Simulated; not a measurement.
SnS$_{2}$:
```cif
data_S2Sn
_chemical_formula_sum 'Sn1 S2'
_space_group_name_H-M_alt 'P-3m1'
_space_group_IT_number 164
_space_group_name_Hall '-P 3 2"'
_cell_length_a 3.66271
_cell_length_b 3.66271
_cell_length_c 6.00770
_cell_angle_alpha 90.000
_cell_angle_beta 90.000
_cell_angle_gamma 120.000
loop_
_atom_site_label
_atom_site_type_symbol
_atom_site_symmetry_multiplicity
_atom_site_Wyckoff_symbol
_atom_site_fract_x
_atom_site_fract_y
_atom_site_fract_z
_atom_site_occupancy
Sn1 Sn 1 a 0.00000 0.00000 0.00000 1
S1 S 2 d 0.33333 0.66667 0.24334 1
```

Relaxed with r²SCAN+D4. 

HSE06 on this cell (PAW) gives a gap of 2.36 eV. What does r²SCAN+D4 give?

1.79 eV.

Cost on shared cores: the r²SCAN+D4 run (SCF on a 9×9×5 mesh, then bands and DOS) roughly 50 core-seconds, the HSE06 run (SCF on 7×7×4, then a few points) very roughly 4 core-minutes; the tasks are unlike.

The cell was relaxed with r²SCAN+D4 under the symmetry of its start; of distortions, only those at the zone centre were tested. Spin–orbit coupling is left out wherever it is not named.

Potentials: the later of the program's two PAW sets.

The program is a plane-wave DFT code.
